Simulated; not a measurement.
TiO₂ (anatase, I4_1/amd) at seven volumes, DFT-LDA with PAW potentials, shape and atoms relaxed at each. One row is withheld.

```json
[
 {"V (Å³/atom)": "10.032", "P (GPa)": "19.48", "gap on the k-mesh (eV)": "1.84"},
 {"V (Å³/atom)": "10.363", "P (GPa)": "12.46", "gap on the k-mesh (eV)": "1.96"},
 {"V (Å³/atom)": "10.694", "P (GPa)": "?", "gap on the k-mesh (eV)": "?"},
 {"V (Å³/atom)": "11.025", "P (GPa)": "0.00", "gap on the k-mesh (eV)": "2.11"},
 {"V (Å³/atom)": "11.355", "P (GPa)": "-5.50", "gap on the k-mesh (eV)": "2.14"},
 {"V (Å³/atom)": "11.686", "P (GPa)": "-10.43", "gap on the k-mesh (eV)": "2.14"},
 {"V (Å³/atom)": "12.017", "P (GPa)": "-14.81", "gap on the k-mesh (eV)": "2.13"}
]
```

Task: Fit the shown pressures and predict the withheld one.

Result: P = (3/2)B₀(x^(7/2) − x^(5/2))[1 + (3/4)(B′ − 4)(x − 1)] with x = (V₀/V)^(2/3). Least squares on the six rows gives V₀ = 11.023 Å³/atom, B₀ = 189 GPa, B′ = 2.07. At V = 10.694, x = 1.0204 and P = 5.91 GPa. The run itself gave 5.98 GPa.

Task: Do the same for the gap.

Result: A parabola in y = ln(V/V₀) gives E_g = 2.11 + (1.5)y + (-14)y² eV; at y = -0.0303 that is 2.05 eV. The run gave 2.05 eV.

Symmetry was held in the LDA relaxation; of distortions, only those at the zone centre were tested. The run is not spin-polarised.

Potentials: the earlier of the program's two PAW sets. The files were generated under PBE; for other functionals the program regenerates the frozen cores, and for LDA and PBEsol the local potential too.
